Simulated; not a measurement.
Consider the following.

AlP:
```
CELL_PARAMETERS angstrom
      0.00000     2.73920     2.73920
      2.73920     0.00000     2.73920
      2.73920     2.73920     0.00000
ATOMIC_POSITIONS crystal
  Al 0.00000 0.00000 0.00000
  P  0.25000 0.25000 0.25000
```

This is the r²SCAN-relaxed structure.

### Question
All from plane-wave PAW r²SCAN, unless another level is named. Predict the formation energy from the elements (no fitted shifts).

### Answer
-0.75 eV/atom.

### Question
What about the hole effective mass, band 3 of 3 at the edge?

### Answer
0.22 along [100], 0.16 along [110], 0.15 along [111] (mₑ).

### Question
Next, the band gap?

### Answer
1.93 eV (indirect).

### Question
What about the weight of the conduction-edge state by species (Voronoi cells)?

### Answer
Al 62 %, P 38 %.

### Question
What about the valence-band maximum?

### Answer
at Γ.

Space group F-43m (zinc blende). The cell was relaxed with r²SCAN under the symmetry of its start; phonons on a q-mesh show no instability. The references are the lowest solids computed at this level, not always the standard phases.

Potentials: the earlier of the program's two PAW sets.
